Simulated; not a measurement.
NaNbO₃ in the GdFeO₃-type perovskite structure (not the room-temperature phase, which is Pbcm):
```cif
data_Na4Nb4O12
_chemical_formula_sum 'Na4 Nb4 O12'
_space_group_name_H-M_alt 'Pnma'
_space_group_IT_number 62
_space_group_name_Hall '-P 2ac 2n'
_cell_length_a 5.46973
_cell_length_b 7.68061
_cell_length_c 5.38148
_cell_angle_alpha 90.000
_cell_angle_beta 90.000
_cell_angle_gamma 90.000
loop_
_atom_site_label
_atom_site_type_symbol
_atom_site_symmetry_multiplicity
_atom_site_Wyckoff_symbol
_atom_site_fract_x
_atom_site_fract_y
_atom_site_fract_z
_atom_site_occupancy
Na1 Na 4 c 0.03177 0.75000 0.49373 1
Nb1 Nb 4 a 0.00000 0.00000 0.00000 1
O1 O 4 c 0.01761 0.25000 0.07705 1
O2 O 8 d 0.20928 0.03977 0.70790 1
```

Relaxed at zero pressure with LDA in a plane-wave PAW code.

Question: The volume is lowered by 9 % and shape and atoms relax at that volume. What pressure results, and how do the axes share the change?

Answer: 15.1 GPa; a -2.3 %, b -3.1 %, c -3.9 %; the energy rises by 44 meV/atom.

Question: The gap sampled on the k-mesh is 2.21 eV before. And after?

Answer: 2.59 eV.

Question: Give the new structure.

Answer: 
Space group Pnma (No. 62); a = 5.3442 Å, b = 7.4452 Å, c = 5.1707 Å, α = β = γ = 90.00°

```csv
atom,site,symmetry,x,y,z
Na,4c,.m.,0.0527,0.7500,0.4872
Nb,4a,-1,0.0000,0.0000,0.0000
O,4c,.m.,0.0285,0.2500,0.1001
O,8d,1,0.1979,0.0519,0.6941
```

The phase is kept; no other phase was compared at this pressure.

The LDA relaxation kept the symmetry of its start. At this level the phase is dynamically unstable at zero pressure (imaginary phonons at Γ); phonons of the compressed cell were not computed. No spin polarisation was allowed. Spin–orbit coupling is left out wherever it is not named.

Potentials: the later of the program's two PAW sets.
